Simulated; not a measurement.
### Question
Name crystals whose computed values (the unnamed program at the PBEsol level (PAW)) fall in these windows: B₀ by P(V) fit (GPa) 61 to 74; highest Γ mode, no LO–TO term (cm⁻¹) 190 to 230.

### Answer


```
crystal           B₀ by P(V) fit (GPa)  highest Γ mode, no LO–TO term (cm⁻¹)
----------------  --------------------  ------------------------------------
SnO, zinc blende                  66.4                                   204
```
Others may fit too.

Typed or built starts, not in the databases checked: SnO, zinc blende. Not the usual ambient phase: SnO, zinc blende. Unstable at this level: SnO, zinc blende. The cell was relaxed under the symmetry of its start. Spin–orbit coupling is left out wherever it is not named.

Potentials: the earlier of the program's two PAW sets. The files were generated under PBE; for other functionals the program regenerates the frozen cores, and for LDA and PBEsol the local potential too.
